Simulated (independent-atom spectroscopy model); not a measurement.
Simulated survey. Each area is atoms × Dirac-Hartree-Slater cross section × dipole angular factor (unpolarised light) × TPP-2M mean free path, with flat transmission and tabulated elemental binding energies, so there are no chemical shifts. The TPP-2M gap parameter is set to 0, which shortens the paths if the solid is an insulator. At this photon energy non-dipole terms are ignored and TPP-2M is extrapolated. Listed are full shells bound by more than 14 eV, with kinetic energy above 150 eV and area above 1 % of the strongest (a doublet is listed only if both partners pass the cuts on binding and kinetic energy, and then whole if its stronger partner passes 1 %); Auger lines and the 2s levels of N, O and F are left out, and shallow levels are bands in real solids. Conditions: photon energy 2984.3 eV, 60° between source and analyser; density 4.463 g/cm³.

Q: Every element of the compound shows at least one peak. Which elements are present, and in what ratio?

| binding energy (eV) | relative intensity |
| --- | --- |
| 20.1 | 3.2 |
| 21.6 | 1.7 |
| 37.2 | 2.8 |
| 38.9 | 2.5 |
| 66.3 | 2.6 |
| 134.2 | 8.2 |
| 136.0 | 5.7 |
| 270.0 | 25.6 |
| 280.3 | 13.6 |
| 358.7 | 15.4 |
| 512.1 | 13.7 |
| 519.8 | 7.1 |
| 532.0 | 29.9 |
| 626.7 | 15.8 |
| 1940.0 | 100.0 |
| 2007.0 | 50.5 |
| 2216.0 | 30.7 |

In this model the signal per atom, relative to the largest, is 1.00 for the peak at 1940.0, 0.237 for the peak at 626.7, 0.112 for the peak at 532.0.

A: Sr₃V₂O₈. Assignments: 20.1 Sr 4p3/2, 21.6 Sr 4p1/2, 37.2 V 3p, 38.9 Sr 4s, 66.3 V 3s, 134.2 Sr 3d5/2, 136.0 Sr 3d3/2, 270.0 Sr 3p3/2, 280.3 Sr 3p1/2, 358.7 Sr 3s, 512.1 V 2p3/2, 519.8 V 2p1/2, 532.0 O 1s, 626.7 V 2s, 1940.0 Sr 2p3/2, 2007.0 Sr 2p1/2, 2216.0 Sr 2s. Intensity over signal per atom gives Sr 100.0/1.00 ≈ 100, V 15.8/0.237 ≈ 67, O 29.9/0.112 ≈ 270, in the ratio 3 : 2 : 8.
